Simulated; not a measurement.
Relaxed KNbO3 (cubic perovskite):

```xyz
5
Lattice="3.9962 0.0000 0.0000 0.0000 3.9962 0.0000 0.0000 0.0000 3.9962" Properties=species:S:1:pos:R:3 pbc="T T T"
K      0.0000     0.0000     0.0000
Nb     1.9981     1.9981     1.9981
O      0.0000     1.9981     1.9981
O      1.9981     1.9981     0.0000
O      1.9981     0.0000     1.9981
```

Two-dimensional scan of atom 3 (O, nearest neighbour Nb at 1.998 Å; its periodic images, 4.0 Å or more away, move with it): u runs along (0.707, 0.707, 0.000), v along (0.000, 0.000, 1.000) (Cartesian). Cell and other atoms are fixed.

Method: r2SCAN (plane waves to 500 eV, PAW, scalar-relativistic). k mesh 7×7×7 (Γ-centred), Fermi-Dirac smearing 0.05 eV. The energy includes the smearing's −TS. Points where atoms come too close for the PAW data are left out (x in tables, blank in figures). Fu and Fv are the components of the force on the atom. KNbO3 is run without spin polarisation. KNbO3 was relaxed with its symmetry unable to fall. This is a high-temperature form of KNbO3. ΔE is measured from the undisplaced structure. Axes are in Å.

ΔE (meV/cell), with u across and v down:

| v \ u | -0.660 | -0.330 | 0.000 | 0.330 | 0.660 |
|---|---|---|---|---|---|
| -0.660 | 3256 | 1680 | 1262 | 1680 | 3256 |
| -0.330 | x | 669 | 282 | 669 | x |
| 0.000 | x | 403 | 0 | 403 | x |
| 0.330 | x | 669 | 282 | 669 | x |
| 0.660 | 3256 | 1680 | 1262 | 1680 | 3256 |

Fu (eV/Å), with u across and v down:

| v \ u | -0.660 | -0.330 | 0.000 | 0.330 | 0.660 |
|---|---|---|---|---|---|
| -0.660 | 6.96 | 2.76 | 0.00 | -2.76 | -6.96 |
| -0.330 | x | 2.72 | 0.00 | -2.72 | x |
| 0.000 | x | 2.88 | 0.00 | -2.88 | x |
| 0.330 | x | 2.72 | 0.00 | -2.72 | x |
| 0.660 | 6.96 | 2.76 | 0.00 | -2.76 | -6.96 |

Derived quantities:

```
Item                                                     Result
------------------------  -------------------------------------
Lowest place on the grid  u = 0.000 Å, v = 0.000 Å (0 meV/cell)
```

(For displaced atoms, the force is minus the slope of the energy, and its curvature is a force constant, which sets phonon frequencies.)
